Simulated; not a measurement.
Data:

MoN2:
```yaml
crystal:
  lattice:
    - [1.49133, 0.86102, 4.44916]
    - [-1.49133, 0.86102, 4.44916]
    - [0.00000, -1.72203, 4.44916]
  atoms:
    - { symbol: Mo, position: [0.99978, 0.99978, 0.99978] }
    - { symbol: N, position: [0.41480, 0.41480, 0.41480] }
    - { symbol: N, position: [0.25143, 0.25143, 0.25143] }
```
The run is spin-polarised; directions of the spins, atom by atom: 0 ↑ ↑.

This is the PBE+D3(BJ)-relaxed structure.

Question: All from DFT-PBE+D3(BJ) with PAW potentials, unless another level is named. Estimate the electronic character.

Answer: metallic (no gap).

Question: And the density of states at the Fermi level?

Answer: 0.60 states/eV per atom (mean over ±0.08 eV).

Question: Predict the formation energy from the elements (no fitted shifts).

Answer: 0.48 eV/atom.

Space group R3m. The start of the workflow was typed in or built on a structure type; neither database checked (COD, Materials Project) lists it. Its standing as an ambient phase is unchecked. Symmetry was held in the PBE+D3(BJ) relaxation; whether a distortion lowers the energy is not shown. Magnetic state: ferromagnetic, the only order run, not a proven ground state. The cell computed holds one magnetic atom, so no antiferromagnetic order was within reach. Its formation energy is positive at this level, so the cell may be metastable or incomplete. No Hubbard U is applied. The references are the lowest solids computed at this level, not always the standard phases (solids in place of the gases). Spin–orbit coupling is left out wherever it is not named.

Potentials: the later of the program's two PAW sets.
